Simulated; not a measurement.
Y3Si5 in space group P-62m (No. 189; Y on 3f, Si on 2d, Si on 3g), PBEsol (plane waves, PAW), all energies at zero smearing, with the estimated change up to a 700 eV cutoff added, with one set of potentials and settings (totals compare only within such a set). Cell of 8 atoms (3 Y, 5 Si): -14498.947 eV.

```csv
element,reference phase,E (eV/atom)
Y,"P6_3/mmc, 2 atoms in the cell",-3795.0947
Si,"Fd-3m, 2 atoms in the cell",-621.4938
```

Formation energy per atom, worked out: (-14498.947 − 3×(-3795.0947) − 5×(-621.4938))/8 = -0.774 eV/atom (-75 kJ per mol of atoms), at 0 K, without zero-point energy or fitted corrections.

The start of the workflow was typed in or built on a structure type; neither database checked (COD, Materials Project) lists it. Whether it is the stable phase at ambient conditions was not checked. Symmetry was held in the PBEsol relaxation; of distortions, only those at the zone centre were tested. The run is not spin-polarised. The references are the lowest solids computed at this level, not always the standard phases.

Potentials: the earlier of the program's two PAW sets. The files were generated under PBE; for other functionals the program regenerates the frozen cores, and for LDA and PBEsol the local potential too.
